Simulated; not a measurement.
A run. Input:

Input:
```yaml
crystal:
  lattice:
    - [4.3644239253, 0.0, 0.0]
    - [-2.1822119626, 3.7797019922, 0.0]
    - [0.0, 0.0, 5.0119615505]
  atoms:
    - { symbol: Se, position: [0.2243863044, 0.0, 0.8333333333] }
    - { symbol: Se, position: [0.0, 0.2243863044, 0.1666666667] }
    - { symbol: Se, position: [0.7756136956, 0.7756136956, 0.5] }
kpoints:
  mp_grid: { grid: [7, 7, 6] }
hamiltonian:
  xc: r2scan
  dispersion: d4
  pseudopotentials: { kind: paw }
scf:
  occupations: { method: gaussian, width: 0.01 }
relax:
  f_tol: 0.01
  max_steps: 60
  cell: { stress_tol: 0.008 }
output: { eigenvalues: true }
```

Output (shortened):

```
Pseudopotential: Se, paw, valence charge 16
Functional definition: r2SCAN
Crystal: 3 atoms, lattice volume = 82.678 Å³
Basis set: ecut = 500 eV, 2065 PW (Γ), exchange–correlation on 128×128×160 points (64 copies of the dense FFT grid, shifted against one another)
Bands: 29, of which v1, the nominal top of the filled ones, is band 24 counted from 1 (23 counted from 0)
Symmetry: 6 space group operations
Space group: P3121 (ITA 152), of the structure as read, at distance tolerance 4.4e-5 Å
k-points: 40 of 294 (time reversal used)
SCF iter   1: F=—  HF=-16434.743564 eV  |F-HF|=—  |Δ(HF+E_count)|=         —  Δρ=2.92e-3  dr2=4.65e-3  dr2_τ=8.96e-3  ethr=1.77e-3  ⟨swp⟩=6.4  Hψ=5104  notcnv=0
preconditioner: auto → Resta (q_TF=auto, 2.492 Å⁻¹)
SCF iter   2: F=—  HF=-16434.752034 eV  |F-HF|=—  |Δ(HF+E_count)|=   8.47e-3  Δρ=1.83e-3  dr2=1.63e-3  dr2_τ=3.62e-5  ethr=9.69e-6  ⟨swp⟩=2.8  Hψ=2654  notcnv=0  defer=40
SCF iter   3: F=—  HF=-16434.752633 eV  |F-HF|=—  |Δ(HF+E_count)|=   5.98e-4  Δρ=7.24e-4  dr2=2.74e-4  dr2_τ=5.78e-6  ethr=3.40e-6  ⟨swp⟩=2.0  Hψ=1479  notcnv=0  defer=40
SCF iter   4: F=—  HF=-16434.752793 eV  |F-HF|=—  |Δ(HF+E_count)|=   1.60e-4  Δρ=1.13e-4  dr2=1.06e-5  dr2_τ=3.13e-7  ethr=5.71e-7  ⟨swp⟩=2.0  Hψ=1640  notcnv=0  defer=40
SCF iter   5: F=—  HF=-16434.752800 eV  |F-HF|=—  |Δ(HF+E_count)|=   7.77e-6  Δρ=1.83e-5  dr2=2.86e-7  dr2_τ=7.20e-9  ethr=2.21e-8  ⟨swp⟩=2.0  Hψ=1480  notcnv=0  defer=40
SCF iter   6: F=-16434.752801 eV  HF=-16434.752801 eV  |F-HF|=7.11e-9  |Δ(HF+E_count)|=   1.76e-7  Δρ=3.01e-6  dr2=6.84e-9  dr2_τ=2.83e-10  ethr=2.08e-10  ⟨swp⟩=8.2  Hψ=5250  notcnv=0
SCF 1 converged in 6 iterations: F = -16434.752801 eV  dr2 = 6.84e-9
relax step   1: F+E_penalty+E_count = -16434.75280067 eV  Δ(F+E_penalty+E_count) = +0.000e0 eV  max|allowed force component| = 8.942e-4 eV/Å  Δτ_max = 0.0000 Å  P = -0.005 GPa  Ω = 82.678 Å³  (6 SCF iters, dr2 threshold 1.00e-7 eV, accepted)
Crystal: 3 atoms, lattice volume = 82.613 Å³
Basis set: ecut = 500 eV, 2053 PW (Γ), exchange–correlation on 128×128×160 points (64 copies of the dense FFT grid, shifted against one another)
iter 1 solved again at ethr=1.45e-9 eV; its pass at ethr=3.10e-3 eV (dr2=6.98e-7 eV) is discarded
SCF iter   1: F=—  HF=-16434.752803 eV  |F-HF|=—  |Δ(HF+E_count)|=         —  Δρ=3.55e-5  dr2=7.25e-7  dr2_τ=2.36e-6  ethr=1.45e-9  ⟨swp⟩=3.0  Hψ=6306  notcnv=0
preconditioner: auto → Resta (q_TF=auto, 2.492 Å⁻¹)
SCF iter   2: F=—  HF=-16434.752812 eV  |F-HF|=—  |Δ(HF+E_count)|=   8.83e-6  Δρ=2.13e-5  dr2=2.55e-7  dr2_τ=5.65e-9  ethr=1.45e-9  ⟨swp⟩=2.0  Hψ=1520  notcnv=0
SCF iter   3: F=—  HF=-16434.752812 eV  |F-HF|=—  |Δ(HF+E_count)|=   5.36e-8  Δρ=3.43e-6  dr2=7.71e-9  dr2_τ=8.07e-10  ethr=5.32e-10  ⟨swp⟩=2.0  Hψ=1520  notcnv=0
SCF iter   4: F=—  HF=-16434.752812 eV  |F-HF|=—  |Δ(HF+E_count)|=   1.80e-8  Δρ=1.60e-6  dr2=1.48e-9  dr2_τ=4.77e-11  ethr=1.61e-11  ⟨swp⟩=2.0  Hψ=2120  notcnv=0
SCF iter   5: F=-16434.752812 eV  HF=-16434.752812 eV  |F-HF|=1.86e-10  |Δ(HF+E_count)|=   2.59e-9  Δρ=6.03e-7  dr2=2.38e-10  dr2_τ=8.48e-12  ethr=1.58e-12  ⟨swp⟩=4.0  Hψ=4171  notcnv=0
SCF 2 converged in 5 iterations: F = -16434.752812 eV  dr2 = 2.38e-10
relax step   2: F+E_penalty+E_count = -16434.75281210 eV  Δ(F+E_penalty+E_count) = -1.143e-5 eV  max|allowed force component| = 1.574e-3 eV/Å  Δτ_max = 0.0004 Å  P = +0.004 GPa  Ω = 82.613 Å³  energy of the carried Pulay correction = +2.606e-6 eV  (5 SCF …
Crystal: 3 atoms, lattice volume = 82.541 Å³
iter 1 solved again at ethr=5.00e-9 eV; its pass at ethr=3.10e-3 eV (dr2=2.40e-6 eV) is discarded
SCF iter   1: F=—  HF=-16434.752802 eV  |F-HF|=—  |Δ(HF+E_count)|=         —  Δρ=6.49e-5  dr2=2.78e-6  dr2_τ=6.22e-6  ethr=5.00e-9  ⟨swp⟩=3.0  Hψ=6387  notcnv=0
preconditioner: auto → Resta (q_TF=auto, 2.493 Å⁻¹)
SCF iter   2: F=—  HF=-16434.752819 eV  |F-HF|=—  |Δ(HF+E_count)|=   1.66e-5  Δρ=3.74e-5  dr2=9.05e-7  dr2_τ=1.54e-8  ethr=5.00e-9  ⟨swp⟩=2.0  Hψ=1529  notcnv=0
SCF iter   3: F=—  HF=-16434.752819 eV  |F-HF|=—  |Δ(HF+E_count)|=   1.07e-7  Δρ=6.40e-6  dr2=3.65e-8  dr2_τ=2.31e-9  ethr=1.89e-9  ⟨swp⟩=2.0  Hψ=1520  notcnv=0
SCF iter   4: F=—  HF=-16434.752819 eV  |F-HF|=—  |Δ(HF+E_count)|=   2.07e-8  Δρ=3.21e-6  dr2=7.89e-9  dr2_τ=2.36e-10  ethr=7.61e-11  ⟨swp⟩=2.0  Hψ=2120  notcnv=0
SCF iter   5: F=—  HF=-16434.752819 eV  |F-HF|=—  |Δ(HF+E_count)|=   1.00e-8  Δρ=1.03e-6  dr2=1.03e-9  dr2_τ=2.07e-11  ethr=1.64e-11  ⟨swp⟩=2.1  Hψ=1559  notcnv=0
SCF iter   6: F=-16434.752819 eV  HF=-16434.752819 eV  |F-HF|=4.37e-11  |Δ(HF+E_count)|=  5.31e-10  Δρ=2.65e-7  dr2=5.52e-11  dr2_τ=1.38e-12  ethr=2.10e-12  ⟨swp⟩=4.0  Hψ=4101  notcnv=0
SCF 3 converged in 6 iterations: F = -16434.752819 eV  dr2 = 5.52e-11
relax step   3: F+E_penalty+E_count = -16434.75281902 eV  Δ(F+E_penalty+E_count) = -6.920e-6 eV  max|allowed force component| = 3.087e-3 eV/Å  Δτ_max = 0.0007 Å  P = -0.016 GPa  Ω = 82.541 Å³  energy of the carried Pulay correction = +5.475e-6 eV  (6 SCF …
Crystal: 3 atoms, lattice volume = 82.529 Å³
iter 1 solved again at ethr=2.72e-10 eV; its pass at ethr=3.10e-3 eV (dr2=1.30e-7 eV) is discarded
SCF iter   1: F=—  HF=-16434.752820 eV  |F-HF|=—  |Δ(HF+E_count)|=         —  Δρ=1.25e-5  dr2=1.24e-7  dr2_τ=2.89e-7  ethr=2.72e-10  ⟨swp⟩=2.4  Hψ=5554  notcnv=0
preconditioner: auto → Resta (q_TF=auto, 2.493 Å⁻¹)
SCF iter   2: F=—  HF=-16434.752821 eV  |F-HF|=—  |Δ(HF+E_count)|=   5.23e-7  Δρ=7.64e-6  dr2=5.11e-8  dr2_τ=4.92e-10  ethr=2.58e-10  ⟨swp⟩=3.0  Hψ=2120  notcnv=0
SCF iter   3: F=—  HF=-16434.752821 eV  |F-HF|=—  |Δ(HF+E_count)|=  1.20e-10  Δρ=1.45e-6  dr2=2.61e-9  dr2_τ=5.02e-11  ethr=1.06e-10  ⟨swp⟩=2.0  Hψ=1518  notcnv=0
SCF iter   4: F=-16434.752821 eV  HF=-16434.752821 eV  |F-HF|=1.56e-10  |Δ(HF+E_count)|=  8.84e-10  Δρ=7.31e-7  dr2=2.53e-10  dr2_τ=9.64e-12  ethr=2.88e-12  ⟨swp⟩=4.0  Hψ=4199  notcnv=0
SCF 4 converged in 4 iterations: F = -16434.752821 eV  dr2 = 2.53e-10
relax step   4: F+E_penalty+E_count = -16434.75282069 eV  Δ(F+E_penalty+E_count) = -1.662e-6 eV  max|allowed force component| = 8.495e-4 eV/Å  Δτ_max = 0.0001 Å  P = +0.004 GPa  Ω = 82.529 Å³  energy of the carried Pulay correction = +5.943e-6 eV  (4 SCF …
Crystal: 3 atoms, lattice volume = 82.529 Å³
iter 1 solved again at ethr=6.06e-8 eV; its pass at ethr=3.10e-3 eV (dr2=2.91e-5 eV) is discarded
SCF iter   1: F=—  HF=-16434.752815 eV  |F-HF|=—  |Δ(HF+E_count)|=         —  Δρ=1.29e-6  dr2=6.21e-10  dr2_τ=2.08e-10  ethr=6.06e-8  ⟨swp⟩=3.0  Hψ=7705  notcnv=0
preconditioner: auto → Resta (q_TF=auto, 2.493 Å⁻¹)
SCF iter   2: F=—  HF=-16434.752814 eV  |F-HF|=—  |Δ(HF+E_count)|=   3.76e-7  Δρ=6.34e-7  dr2=1.25e-10  dr2_τ=2.02e-11  ethr=1.29e-12  ⟨swp⟩=3.0  Hψ=2749  notcnv=0
SCF iter   3: F=—  HF=-16434.752814 eV  |F-HF|=—  |Δ(HF+E_count)|=  1.53e-10  Δρ=3.14e-7  dr2=3.75e-11  dr2_τ=3.72e-12  ethr=2.61e-13 (applied; sched 1.00e-12)  ⟨swp⟩=2.7  Hψ=1945  notcnv=0
SCF iter   4: F=—  HF=-16434.752814 eV  |F-HF|=—  |Δ(HF+E_count)|=  8.00e-11  Δρ=4.68e-8  dr2=2.26e-12  dr2_τ=1.05e-13  ethr=7.81e-14 (applied; sched 1.00e-12)  ⟨swp⟩=2.0  Hψ=1520  notcnv=0
SCF iter   5: F=-16434.752814 eV  HF=-16434.752814 eV  |F-HF|=7.28e-12  |Δ(HF+E_count)|=    0.00e0  Δρ=2.43e-8  dr2=5.80e-13  dr2_τ=1.35e-14  ethr=1.00e-12  ⟨swp⟩=4.0  Hψ=4200  notcnv=0
SCF 5 converged in 5 iterations: F = -16434.752814 eV  dr2 = 5.80e-13
relax step   5: F+E_penalty+E_count = -16434.75281435 eV  Δ(F+E_penalty+E_count) = +6.339e-6 eV  max|allowed force component| = 8.558e-4 eV/Å  Δτ_max = 0.0000 Å  P = +0.004 GPa  Ω = 82.529 Å³  stress off target by 3.65e-3 GPa  SCF on the basis re-selected at …
basis re-selected at this cell: Δ(F+E_penalty+E_count) = +6.339e-6 eV, ΔP =  0.000 GPa vs the last step
the relaxation is at rest under the 6 symmetry operations that the run kept from its start: a minimum is not shown …
SCF converged after 5 iterations
Stability not checked: this state was not tested for a lower state beside it, because too few of the mixer's solves of this state at the end of the SCF gave a …
Free energy (F): -16434.752814 eV
Harris-Foulkes:  -16434.752814 eV  (|F-HF|=7.28e-12)
Internal energy: -16434.752814 eV  (E = F + TS)
E sigma→0 (E₀):  -16434.752814 eV
Fermi energy:    7.154881 eV
--- Per-component energies (eV) ---
  E_band       = -1274.860717
  E_kinetic    = 351.585000
  E_local      = -7758.098303  (includes V_loc(G=0)·N_el)
  E_nonlocal   = -1781.761308
  E_hartree    = 3798.126382
  E_xc         = -292.490904
  E_vxc        = -314.570215  (∫ρ·V_xc dr)
  E_paw        = -5777.436156  (= ΣΔE_a)
  E_vpaw       = 615.889215  (= ΣTr[D̂ρ^β])
  E_aug_tail   = -0.000624  (compensation charges beyond the density's cutoff)
  E_vtau       = 15.842769  (kinetic-family band-sum trace: ∫τ·v_τ [+ j·A + Jᵃ·Aᵃ] dr)
  E_ewald      = -4968.999512
  E_disp       = -0.383077  (pairwise vdW)
  E_core_change = -5.294311  (= ΣΔE_core)
  E_smearing   =  0.000000  (= −TS)
  E_closure    =  0.000000  (closes the sum)
  Σ components = -16434.752814   (vs F -16434.752814, Δ=0.00e0)
  [band-id]    e_kinetic+e_local+e_nonlocal+2·e_hartree+e_vxc+e_vpaw+e_augmentation_tail+e_vtau = -1274.860703   (vs E_band -1274.860717, Δ=1.39e-5)
--- Forces (eV/Å), atoms counted from 1 ---
  atom   1  Se     0.00085579     0.00000000     0.00000000
  atom   2  Se    -0.00042789     0.00074113     0.00000000
  atom   3  Se    -0.00042789    -0.00074113     0.00000000
  max |Σ_I F_I| component: 4.63e-17 eV/Å
--- Stress (GPa, compression-positive) ---
        0.003646       0.000000       0.000000
        0.000000       0.003646       0.000000
        0.000000       0.000000       0.003264
  P = ⅓ Tr σ = 0.0035 GPa (0.035 kbar)
--- Band table (eV; the first three rows and the last of 40) ---
  k-point 0: bands = ["-42.6519", "-42.6519", "-42.6108", "-42.6038", "-42.6038", "-42.5568", "-42.4240", "-42.4181", "-42.4181", "-42.3692", "-42.3692", "-42.3657", "-42.3400", "-42.3132", "-42.3132", "-9.9027", "-5.6384", "-5.6384", "2.5571", "2.5571", …
  k-point 1: bands = ["-42.6622", "-42.6397", "-42.6116", "-42.6077", "-42.5982", "-42.5600", "-42.4238", "-42.4200", "-42.4164", "-42.3703", "-42.3681", "-42.3658", "-42.3384", "-42.3174", "-42.3102", "-9.7672", "-6.7861", "-4.5157", "2.1303", "2.7746", …
  k-point 2: bands = ["-42.6690", "-42.6281", "-42.6143", "-42.6100", "-42.5902", "-42.5685", "-42.4234", "-42.4215", "-42.4150", "-42.3711", "-42.3672", "-42.3660", "-42.3343", "-42.3227", "-42.3084", "-9.3653", "-7.8364", "-3.6177", "1.6518", "2.9281", …
  k-point 39: bands = ["-42.6713", "-42.6192", "-42.6192", "-42.6107", "-42.5798", "-42.5798", "-42.4228", "-42.4227", "-42.4144", "-42.3718", "-42.3663", "-42.3662", "-42.3297", "-42.3296", "-42.3062", "-8.3217", "-8.2684", "-4.4150", "0.5704", "1.4858", …
--- Relaxed structure (4 steps of the walk, 4 accepted, 1 SCFs on fresh bases) ---
  F+E_penalty+E_count = -16434.75281435 eV   max|allowed force component| = 8.558e-4 eV/Å   (the final SCF, on the basis selected at the relaxed cell)
  cell:  # Å, volume = 82.5293 Å³
    - [4.358984597783211, -2.8831392756640745e-11, -3.4410695072448097e-19]
    - [-2.179492298866637, 3.7749913963997703, 1.3431055879410913e-19]
    - [-3.9516115661758816e-19, 0.0, 5.015414049359775]
  atoms:
    - { symbol: Se, position: [0.22459973188316648, 0.0, 0.8333333333333333] }
    - { symbol: Se, position: [-1.3861573928172642e-17, 0.22459973188316643, 0.16666666666666669] }
    - { symbol: Se, position: [0.7754002681168335, 0.7754002681168334, 0.5] }
```

Cost: roughly 70 core-seconds on shared cores.

Space group P3_121 (trigonal Se type). Symmetry was held in the r²SCAN+D4 relaxation. Scalar-relativistic: spin–orbit coupling is off unless named, which matters more the heavier the elements.

Potentials: the later of the program's two PAW sets.

The program is a plane-wave DFT code.
